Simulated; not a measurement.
YbSb:
```xyz
2
Lattice="0.0000 3.0562 3.0562 3.0562 0.0000 3.0562 3.0562 3.0562 0.0000" Properties=species:S:1:pos:R:3 pbc="T T T"
Yb     3.0562     3.0562     3.0562
Sb     0.0000     0.0000     0.0000
```

Relaxed with PBEsol. Special points in fractions of this cell's reciprocal vectors: Γ (0.000, 0.000, 0.000); X (0.500, 0.000, 0.500); U (0.625, 0.250, 0.625); K (0.375, 0.375, 0.750); L (0.500, 0.500, 0.500); W (0.500, 0.250, 0.750).

List the band energies nearest the Fermi level at these points for plane-wave PAW PBEsol with spin–orbit coupling.

In eV from the Fermi level; about four levels below and three above (degenerate sets whole), none deeper than 8.9 eV; points with the same levels are listed once.

```tsv
k	below	above
Γ	-0.23 -0.23 -0.23 -0.23 -0.16 -0.16	1.14 1.14 1.90 1.90 1.90 1.90
X	-0.20 -0.20 -0.18 -0.18	0.20 0.20 0.34 0.34
U	-0.15 -0.15 -0.03 -0.03	2.06 2.06 4.52 4.52
L	-0.18 -0.18 -0.15 -0.15	4.14 4.14 4.53 4.53
W	-0.17 -0.17 -0.12 -0.12	3.59 3.59 3.83 3.83 3.83 3.83
```

Space group Fm-3m (rock salt). The workflow started from an entry of the Crystallography Open Database (COD). Whether it is the stable phase at ambient conditions was not checked. The PBEsol relaxation kept the symmetry of its start; whether a distortion lowers the energy is not shown. The workflow began spin-polarised and lost its moments. The 4f shell is in the valence. No Hubbard U is applied. The levels are those of a non-magnetic state with 4f bands close to the Fermi level; a lower magnetic state was not ruled out. Real YbSb has essentially trivalent Yb with a localised 4f¹³ shell and a local moment, which this calculation does not describe, so the 4f levels here should not be read as measured ones.

Potentials: the later of the program's two PAW sets.
